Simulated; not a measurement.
TlBr in space group P4_2/mmc (No. 131; Tl on 2c, Br on 2e) under volume change, PBE in a plane-wave PAW code, shape and atoms relaxed at each volume.

| V (Å³/atom) | E − E(relaxed) (meV/atom) | P (GPa) | gap on the k-mesh (eV) |
|---|---|---|---|
| 45.939 | 10.7 | 0.78 | 1.75 |
| 47.453 | (withheld) | (withheld) | (withheld) |
| 48.968 | (withheld) | (withheld) | (withheld) |
| 50.482 | 0.0 | 0.00 | 2.07 |
| 51.997 | 1.1 | -0.22 | 2.16 |
| 53.511 | 4.1 | -0.43 | 2.23 |
| 55.025 | 9.1 | -0.61 | 2.30 |

**Question.** What belongs in the gaps?

**Answer.** 
- 47.453, E − E(relaxed) (meV/atom): 4.7
- 47.453, P (GPa): 0.49
- 47.453, gap on the k-mesh (eV): 1.86
- 48.968, E − E(relaxed) (meV/atom): 1.1
- 48.968, P (GPa): 0.24
- 48.968, gap on the k-mesh (eV): 1.97

**Question.** What does a third-order Birch–Murnaghan fit give for V₀, B₀ and B′?

**Answer.** V₀ = 50.46 Å³/atom, B₀ = 7.7 GPa, B′ = 1.7.

**Question.** How does the gap respond to pressure near equilibrium?

**Answer.** dE_g/d ln V ≈ 3.1 eV, so dE_g/dP = −(dE_g/d ln V)/B₀ ≈ -400 meV/GPa (for the gap sampled on this mesh).

The cell is a constructed one: a structure type filled with these elements; neither database checked (COD, Materials Project) lists it. COD files the formula under space group No. 221, so this cell is another polymorph or a model. Its standing as an ambient phase is unchecked. Symmetry was held in the PBE relaxation; its stability against distortions is not shown here. Scalar-relativistic: spin–orbit coupling is off unless named, which matters more the heavier the elements.

Potentials: the later of the program's two PAW sets.
